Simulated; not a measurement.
## CmP in the CsCl-type structure

Computed with an electronic-structure code (plane waves, PAW, 420 eV cutoff): PBEsol, scalar-relativistic, collinear spin, Γ-centred 10×10×10 mesh, 0.05 eV Gaussian smearing; PAW files: the program's generated set soft_2.

```xyz
2
Lattice="3.4333 0.0000 0.0000 0.0000 3.4333 0.0000 0.0000 0.0000 3.4333" Properties=species:S:1:pos:R:3 pbc="T T T"
Cm    0.0000    0.0000    0.0000
P     1.7167    1.7167    1.7167
```

This is a trial structure: such lanthanide and actinide compounds mostly take the rock-salt structure.

Magnetic state: ferromagnetic, site spin moments Cm 6.63; P -0.09 μB.

Cell and atoms are those of this level's equilibrium.

Path: Γ–X–M–Γ–R–X | R–M, with Γ = (0.000, 0.000, 0.000), X = (0.000, 0.500, 0.000), M = (0.500, 0.500, 0.000), R = (0.500, 0.500, 0.500) in reciprocal vectors of the calculation's cell.

Question: Is it a metal or an insulator, and if it has a gap, where are the band edges on this path?

Answer: A metal: bands cross the Fermi level.

Levels between -6 and 5 eV from the Fermi level at the path's named points:
```tsv
point	spin	below E_F (eV)	above E_F (eV)
Γ	up	-2.89 -2.89 -2.89 -2.74 -2.74 -2.74 -2.43 -1.59 -1.59	1.03 1.03 1.03 3.66
Γ	down	-0.53 -0.53 -0.46 -0.46 -0.46	0.96 0.96 0.96 1.24 2.48 2.48 2.48 4.49
X	up	-3.02 -2.80 -2.69 -2.69 -2.54 -2.38 -2.38 -1.27 -1.27 -0.28	
X	down	-5.67 -0.97 -0.97	0.27 0.79 0.95 0.95 1.04 1.10 1.45 1.45
M	up	-3.52 -3.52 -2.98 -2.67 -2.67 -2.41 -2.35 -1.67 -1.67 -1.49	1.89 2.15 2.15 3.29
M	down	-2.50 -2.50 -0.52 -0.42	0.92 0.92 1.43 1.43 1.45 1.46 3.08 3.11 3.11 3.99
R	up	-4.91 -4.91 -4.91 -2.70 -2.70 -2.70 -2.46 -2.46 -2.46 -2.06	
R	down	-4.62 -4.62 -4.62	0.98 0.98 0.98 1.38 1.38 1.38 1.54
```

Formal charges Cm³⁺, P³⁻ leave Cm³⁺ with an open 5f⁷ shell. The run still finds no gap: within 0.1 eV of the Fermi level the projected states are 52 % Cm 6d, 31 % P 3p, 13 % Cm 5f.

Without a U the 5f levels of Cm lie too near the Fermi level, so their share of the states there, and what hangs on it, is overstated. For elements this heavy, spin–orbit coupling would shift levels and gaps; it isn't included here. The run wasn't fully tested for a lower electronic state. Site moments are of spin, integrated over atomic spheres. No antiparallel order was tried.

The run behind this (2 atoms in its input, 2 SCF iterations) took 5.6 s on 4 threads (processor not recorded). The program was a development build.
